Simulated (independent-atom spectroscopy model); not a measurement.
Calculated thin-foil intensities (RBEB ionisation, xraylib yields and rates) for an ideal detector. Only a fixed set of main lines is modelled (Kα, Kβ; from Sc Lℓ, Lη, Lα, Lβ1-4,6,15, Lγ1-3; from Gd Mα and Mβ, which are rough), and Siegbahn partners within 80 eV are merged at their weighted mean. Lines under 0.5 % are left out. Conditions: 200 keV beam, spectrum up to 40 keV.

Question: Which composition gives this spectrum?

```tsv
energy (keV)	relative intensity
0.183	7.5
0.678	7.3
0.693	1.9
0.776	83.1
0.791	23.8
0.866	4.6
1.185	13.7
1.217	5.5
5.362	0.98
6.054	23.8
6.687	2.1
6.713	10.7
6.832	2.9
6.925	100.0
7.102	4.0
7.649	13.5
7.790	1.9
8.098	1.2
```

In this model the signal per atom, relative to the largest, is 0.301 for the peak at 0.183, 1.00 for the peak at 6.925, 0.950 for the peak at 6.054.

A. GdCo₁₂B₆
B. GdCo₄B
C. GdCo₄B₄
D. Gd₃Co₁₁B₄

Answer: B. Assignments: 0.183 B Kα1,2, 0.678 Co Lℓ, 0.693 Co Lη, 0.776 Co Lα1,2, 0.791 Co Lβ1, 0.866 Co Lβ3,4, 1.185 Gd Mα1,2, 1.217 Gd Mβ, 5.362 Gd Lℓ, 6.054 Gd Lα1,2, 6.687 Gd Lβ4, 6.713 Gd Lβ1, 6.832 Gd Lβ3, 6.925 Co Kα1,2, 7.102 Gd Lβ2,15, 7.649 Co Kβ1,3, 7.790 Gd Lγ1, 8.098 Gd Lγ2,3. Intensity over signal per atom gives B 7.5/0.301 ≈ 25, Co 100.0/1.00 ≈ 100, Gd 23.8/0.950 ≈ 25, in the ratio 1 : 4 : 1.
